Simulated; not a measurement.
Relaxed MoSe₂ (2H-MoS2 type, space group P6_3/mmc):

```
CELL_PARAMETERS angstrom
      3.22765     0.00000     0.00000
     -1.61383     2.79523     0.00000
      0.00000     0.00000    12.34574
ATOMIC_POSITIONS crystal
  Mo 0.33333 0.66667 0.25000
  Mo 0.66667 0.33333 0.75000
  Se 0.33333 0.66667 0.61469
  Se 0.66667 0.33333 0.11469
  Se 0.66667 0.33333 0.38531
  Se 0.33333 0.66667 0.88531
```

Level of theory: PBEsol-D3(BJ) (plane waves to 420 eV, PAW, scalar-relativistic). k mesh 9×9×3 (Γ-centred), Fermi-Dirac smearing 0.05 eV. MoSe2 is run without spin polarisation. MoSe2 was relaxed with its symmetry unable to fall. The PAW data are the program's earlier set.

One atom of the cell was then moved (with its periodic images), all else fixed, and the forces (eV/Å) came out as:

| atom | Fx | Fy | Fz |
|---|---|---|---|
| Mo1 | 0.007 | 0.007 | -0.001 |
| Mo2 | 0.599 | 0.646 | -0.097 |
| Se3 | -0.037 | -0.028 | -0.005 |
| Se4 | 0.009 | 0.010 | 0.001 |
| Se5 | -0.003 | -0.003 | 0.000 |
| Se6 | -0.575 | -0.633 | 0.101 |

Q: Which atom was moved, and by which vector (Å)?

A: Se6, by (0.07, 0.07, 0.00), 0.10 Å in all.

(For displaced atoms, the force is minus the slope of the energy, and its curvature is a force constant, which sets phonon frequencies.)
